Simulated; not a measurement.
Ta₂C:
```
Ta2C
1.0
    3.48502     0.00000     0.00000
    0.00000     3.48502     0.00000
    0.00000     0.00000     6.46691
Ta C
4 2
Direct
  0.00000   0.00000   0.00000
  0.50000   0.50000   0.00000
  0.50000   0.00000   0.36744
  0.00000   0.50000   0.63256
  0.50000   0.00000   0.72505
  0.00000   0.50000   0.27495
```

Relaxed with PBEsol. Special points in fractions of this cell's reciprocal vectors: Γ (0.000, 0.000, 0.000); X (0.000, 0.500, 0.000); M (0.500, 0.500, 0.000); Z (0.000, 0.000, 0.500); R (0.000, 0.500, 0.500); A (0.500, 0.500, 0.500).

Problem. List the band energies nearest the Fermi level at these points for DFT-PBEsol with spin–orbit coupling with PAW potentials.

Solution. In eV from the Fermi level; about four levels below and three above (degenerate sets whole), none deeper than 8.9 eV; points with the same levels are listed once.

```tsv
k	below	above
Γ	-0.63 -0.63 -0.36 -0.36	0.16 0.16 0.35 0.35
X	-0.20 -0.20 -0.20 -0.20	1.28 1.28 1.28 1.28
M	-1.12 -1.12 -1.12 -1.12	2.12 2.12 2.12 2.12
Z	-0.93 -0.93 -0.59 -0.59	0.16 0.16 1.24 1.24
R	-0.21 -0.21 -0.21 -0.21	1.01 1.01 1.01 1.01
A	-2.28 -2.28 -2.28 -2.28	2.05 2.05 2.05 2.05
```

Space group P4/nmm. The cell is a constructed one: a structure type filled with these elements; neither database checked (COD, Materials Project) lists it. COD files the formula under space group No. 164, so this cell is another polymorph or a model. Whether it is the stable phase at ambient conditions was not checked. The cell was relaxed with PBEsol under the symmetry of its start; of distortions, only those at the zone centre were tested. The run is not spin-polarised.

Potentials: the earlier of the program's two PAW sets. The files were generated under PBE; for other functionals the program regenerates the frozen cores, and for LDA and PBEsol the local potential too.
